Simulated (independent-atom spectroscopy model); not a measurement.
# LiMoP₂O₇: neutron scattering length density

Material: LiMoP₂O₇, density 3.157 g/cm³ (from a DFT-relaxed cell). Computed from tabulated neutron scattering lengths and cross sections; absorption goes as the wavelength, and magnetic scattering is left out.

Wavelength 4 Å.

- Scattering length density: 3.83 × 10⁻⁶ Å⁻²
- Critical q: 0.0139 Å⁻¹
- Absorption coefficient: 1.12 cm⁻¹
- Incoherent coefficient: 0.00666 cm⁻¹
- N × coherent cross section (no crystal structure): 0.291 cm⁻¹
- 1/e length, absorption and incoherent: 8.87 mm
- X-ray scattering length density at Cu Kα (rₑNΣf₁, Henke): 25.5 × 10⁻⁶ Å⁻²
